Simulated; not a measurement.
Si$_{5}$Te$_{8}$ in space group P-3m1 (No. 164; Pearson symbol hP13), the unnamed program at the PBE level (PAW), all energies at zero smearing, with the estimated change up to a 700 eV cutoff added, with one set of potentials and settings (totals compare only within such a set). Cell of 13 atoms (5 Si, 8 Te): -59018.200 eV.

```csv
element,reference phase,E (eV/atom)
Si,"Fd-3m, 2 atoms in the cell",-635.8114
Te,"P3_221, 3 atoms in the cell",-6980.0553
```

Formation energy per atom, worked out: (-59018.200 − 5×(-635.8114) − 8×(-6980.0553))/13 = 0.100 eV/atom (10 kJ per mol of atoms), at 0 K, without zero-point energy or fitted corrections.

The start of the workflow was typed in or built on a structure type; neither database checked (COD, Materials Project) lists it. Its standing as an ambient phase is unchecked. The PBE relaxation kept the symmetry of its start; its stability against distortions is not shown here. The references are the lowest solids computed at this level, not always the standard phases. Scalar-relativistic: spin–orbit coupling is off unless named, which matters more the heavier the elements.

Potentials: the earlier of the program's two PAW sets.
